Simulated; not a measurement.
YbS:
```
CELL_PARAMETERS angstrom
      0.00000     2.77908     2.77908
      2.77908     0.00000     2.77908
      2.77908     2.77908     0.00000
ATOMIC_POSITIONS crystal
  Yb 0.50000 0.50000 0.50000
  S  0.00000 0.00000 0.00000
```

Relaxed with r²SCAN. Special points in fractions of this cell's reciprocal vectors: Γ (0.000, 0.000, 0.000); X (0.500, 0.000, 0.500); U (0.625, 0.250, 0.625); K (0.375, 0.375, 0.750); L (0.500, 0.500, 0.500); W (0.500, 0.250, 0.750).

Q: List the band energies nearest the Fermi level at these points for r²SCAN with spin–orbit coupling in a plane-wave PAW code.

A: In eV from the Fermi level; about four levels below and three above (degenerate sets whole), none deeper than 8.9 eV; points with the same levels are listed once.

```json
[
 {"k": "Γ", "below": "-0.04 -0.04 -0.04 -0.04", "above": "0.10 0.10 1.38 1.38 1.38 1.38"},
 {"k": "X", "below": "-0.15 -0.15 -0.03 -0.03", "above": "3.19 3.19 3.85 3.85"},
 {"k": "U", "below": "-0.22 -0.22 -0.22 -0.22 -0.15 -0.15", "above": "0.95 0.95 4.36 4.36"},
 {"k": "L", "below": "-0.22 -0.22 -0.17 -0.17", "above": "3.04 3.04 4.42 4.42"},
 {"k": "W", "below": "-0.22 -0.22 -0.16 -0.16", "above": "2.41 2.41 2.48 2.48"}
]
```

Space group Fm-3m (rock salt). The workflow started from an entry of the Crystallography Open Database (COD). Whether it is the stable phase at ambient conditions was not checked. The cell was relaxed with r²SCAN under the symmetry of its start; its stability against distortions is not shown here. The workflow began spin-polarised and lost its moments. The 4f shell is in the valence. No Hubbard U is applied.

Potentials: the later of the program's two PAW sets.
